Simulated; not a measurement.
## Lu and Bi sharing the Lu sites of LuInNi4

Level of theory: PBE, no spin polarisation, scalar-relativistic; plane waves to 420 eV (PAW set soft_2), k-mesh 4×4×4.

End member LuInNi4, relaxed:

```
In Lu Ni
1.0
     0.00000    0.00000    7.00446
     0.00000   -7.00446    0.00000
     7.00446    0.00000    0.00000
In Lu Ni
4 4 16
Cartesian
  5.2533 -1.7511 1.7511
  1.7511 -5.2533 1.7511
  1.7511 -1.7511 5.2533
  5.2533 -5.2533 5.2533
  0.0000 0.0000 3.5022
  3.5022 -3.5022 3.5022
  3.5022 0.0000 0.0000
  0.0000 -3.5022 0.0000
  0.8708 -6.1337 6.1337
  4.3730 -2.6314 6.1337
  4.3730 -6.1337 2.6314
  0.8708 -2.6314 2.6314
  0.8708 -4.3730 4.3730
  4.3730 -0.8708 4.3730
  4.3730 -4.3730 0.8708
  0.8708 -0.8708 0.8708
  2.6314 -4.3730 6.1337
  6.1337 -0.8708 6.1337
  6.1337 -4.3730 2.6314
  2.6314 -0.8708 2.6314
  2.6314 -6.1337 4.3730
  6.1337 -2.6314 4.3730
  6.1337 -6.1337 0.8708
  2.6314 -2.6314 0.8708
```

The end members, relaxed in this structure: Lu: 14.32 Å³ an atom; Bi: 15.01 Å³ an atom. The 4 Lu sites of a small cell are then shared in one or more ways, and cell and atoms relax.

```tsv
sites taken	mixing energy (meV a mixed site)	volume (Å³ an atom)	volume over the mean of the ends (%)
3 Lu, 1 Bi	2.5	14.50	0.1
1 Lu, 3 Bi	-18	14.85	0.1
2 Lu, 2 Bi	-14	14.68	0.1
```

Mixing costs or gains less than 20 meV a site, which is within the noise of k mesh and relaxation, so the sign isn't settled. Ideal mixing entropy is worth up to 18 meV a site at 300 K and 60 meV at 1000 K, so the crystal should mix when hot.

One relaxed mixed cell (LuIn2Ni8Bi):

```
mixed
1.0
     0.0006   -0.0008    7.0676
     0.0000   -7.0554    0.0008
     7.0632    0.0000    0.0006
In Lu Bi Ni
4 2 2 16
Direct
  0.2484 0.2407 0.7506
  0.2491 0.7607 0.2508
  0.7488 0.2408 0.2502
  0.7489 0.7605 0.7503
  0.4988 0.0007 0.0004
  0.9986 0.0008 0.5004
  0.4988 0.5003 0.5007
  0.9989 0.5010 0.0008
  0.8733 0.8789 0.1257
  0.8750 0.3736 0.6238
  0.3734 0.8791 0.6256
  0.3748 0.3734 0.1236
  0.6218 0.6280 0.1239
  0.6241 0.1224 0.6258
  0.1221 0.6284 0.6238
  0.1239 0.1225 0.1261
  0.8755 0.6281 0.3768
  0.8736 0.1226 0.8752
  0.3759 0.6283 0.8767
  0.3739 0.1227 0.3751
  0.6240 0.8787 0.3752
  0.6219 0.3729 0.8774
  0.1242 0.8789 0.8754
  0.1222 0.3731 0.3778
```

Caveats: a metal with Cr, Mn, Fe, Co or Ni was run without spin, and may be magnetic; a small cell repeats its arrangement periodically, so this isn't a truly random crystal; the end members kept the symmetry of the structure while the mixed cells were free to distort, which can lower these; an end member made by putting another element on the site need not exist, and other phases weren't compared.

Wall time of the runs, where recorded: PBE single point (2 runs, 24 atoms), 12 to 17 s each; PBE cell relaxation (5 runs, 6 to 24 atoms), 7.1 s to 7.9 min each. They ran on 8 threads of Arm Neoverse V2. Launch command: `dft run input.yaml --threads 8 --pin off --max-ram 14336MiB --backend cpu --events-out ev --progress --plain --runs-dir out`. This isn't a like-for-like benchmark. The hosts were shared, so the times are rough. The program was a development build.
